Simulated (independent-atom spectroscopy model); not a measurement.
**X-ray reflectivity of Nb / InSb / Co / SrTiO₃**

Simulated: specular X-ray reflectivity by Parratt recursion with Névot-Croce roughness and Henke factors; no beam divergence or background; θ is the grazing angle of incidence, not 2θ. Photon energy 8047.8 eV; layers from the top.

```
 layer  density (g/cm³)  thickness (nm)  roughness of its top (nm)
    Nb             7.78            19.5                       0.33
  InSb             5.25            9.12                       0.83
    Co              7.6            4.34                       0.38
SrTiO₃             5.12       substrate                       0.92
```

| θ (°) | log₁₀ R |
| --- | --- |
| 0.08 | -0.01 |
| 0.11 | -0.02 |
| 0.14 | -0.02 |
| 0.17 | -0.03 |
| 0.2 | -0.03 |
| 0.23 | -0.04 |
| 0.26 | -0.05 |
| 0.29 | -0.06 |
| 0.32 | -0.09 |
| 0.35 | -0.14 |
| 0.38 | -0.26 |
| 0.41 | -0.56 |
| 0.44 | -1.52 |
| 0.47 | -1.03 |
| 0.5 | -1.05 |
| 0.53 | -1.55 |
| 0.56 | -1.86 |
| 0.59 | -1.71 |
| 0.62 | -1.96 |
| 0.65 | -2.20 |
| 0.68 | -1.89 |
| 0.71 | -1.84 |
| 0.74 | -2.16 |
| 0.77 | -3.00 |
| 0.8 | -2.63 |
| 0.83 | -2.27 |
| 0.86 | -2.30 |
| 0.89 | -2.57 |
| 0.92 | -2.88 |
| 0.95 | -2.91 |
| 0.98 | -2.88 |
| 1.01 | -2.95 |
| 1.04 | -3.03 |
| 1.07 | -3.02 |
| 1.1 | -3.00 |
| 1.13 | -3.03 |
| 1.16 | -3.17 |
| 1.19 | -3.44 |
| 1.22 | -3.61 |
| 1.25 | -3.37 |

The reflectivity stays below one half from 0.41° on. Away from its ends the grid shows 7 minima deeper than 0.02 in log₁₀ R, and log₁₀ R is -3.4 at 1.25°.
